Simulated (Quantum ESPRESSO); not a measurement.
Field gradients of Sr₃V₂O₈ from the PAW reconstruction of the field gradient on a scalar-relativistic PBE ground state (a modified build of Quantum ESPRESSO, JTH datasets). The input of pw.x:

```
&CONTROL
  calculation = 'scf'
  prefix = 'x'
  pseudo_dir = './pseudo'
  outdir = './out'
  tprnfor = .true.
/
&SYSTEM
  ibrav = 0
  nat = 13
  ntyp = 3
  ecutwfc = 45
  ecutrho = 180
  occupations = 'fixed'
  nbnd = 56
/
&ELECTRONS
  conv_thr = 1e-11
/
ATOMIC_SPECIES
Sr 87.620 Sr.GGA_PBE-JTH.UPF
V 50.941 V.GGA_PBE-JTH.UPF
O 15.999 O.GGA_PBE-JTH.UPF
CELL_PARAMETERS angstrom
    2.809765056870     1.622218611943     6.722007000000
   -2.809765056870     1.622218611943     6.722007000000
    0.000000000000    -3.244437223887     6.722007000000
ATOMIC_POSITIONS crystal
Sr     0.798153000000     0.798153000000     0.798153000000
Sr     0.201847000000     0.201847000000     0.201847000000
Sr     0.000000000000    -0.000000000000    -0.000000000000
V      0.593940000000     0.593940000000     0.593940000000
V      0.406060000000     0.406060000000     0.406060000000
O      0.731560000000     0.232270000000     0.731560000000
O      0.268440000000     0.767730000000     0.268440000000
O      0.731560000000     0.731560000000     0.232270000000
O      0.268440000000     0.268440000000     0.767730000000
O      0.232270000000     0.731560000000     0.731560000000
O      0.767730000000     0.268440000000     0.268440000000
O      0.321627000000     0.321627000000     0.321627000000
O      0.678373000000     0.678373000000     0.678373000000
K_POINTS automatic
5 5 5 0 0 0
```
The geometry is a computed Materials Project entry, not a measured one. It is Sr3V2O8 in R-3m; whether this form has been observed was not checked. Stability against distortions was not tested. Forces on the atoms reach 0.15 eV/Å at this level. The run has no spin polarisation.

Vzz is the sum of three terms, each taken along its main axis: the smooth valence density, the ions (nucleus and frozen core) with the augmentation charges of all other spheres, and the all-electron minus smooth density in the atom's own sphere. The split hangs on the datasets.  Cores are frozen. Against all-electron runs on small test molecules, this scheme's |Vzz| missed by −2 to +6 % on O. Sr, V had no test against all-electron runs.

```tsv
site	smooth valence density	ions and other spheres	own sphere	Vzz (a.u.)
Sr1 (atoms 1, 2)	-0.034	0.022	[?]	[?]
Sr2 (atom 3)	-0.123	0.107	[?]	[?]
V (atoms 4, 5)	-0.003	0.002	[?]	[?]
O1 (atoms 6, 7, 8, 9, 10, 11)	0.124	-0.178	[?]	[?]
O2 (atoms 12, 13)	-0.560	0.609	[?]	[?]
```

Q: What belongs in the gaps?

A: 
- Sr1 (atoms 1, 2), own sphere: -0.974
- Sr1 (atoms 1, 2), Vzz (a.u.): -0.986
- Sr2 (atom 3), own sphere: -1.160
- Sr2 (atom 3), Vzz (a.u.): -1.176
- V (atoms 4, 5), own sphere: -0.081
- V (atoms 4, 5), Vzz (a.u.): -0.083
- O1 (atoms 6, 7, 8, 9, 10, 11), own sphere: -0.131
- O1 (atoms 6, 7, 8, 9, 10, 11), Vzz (a.u.): -0.185
- O2 (atoms 12, 13), own sphere: 0.017
- O2 (atoms 12, 13), Vzz (a.u.): 0.065
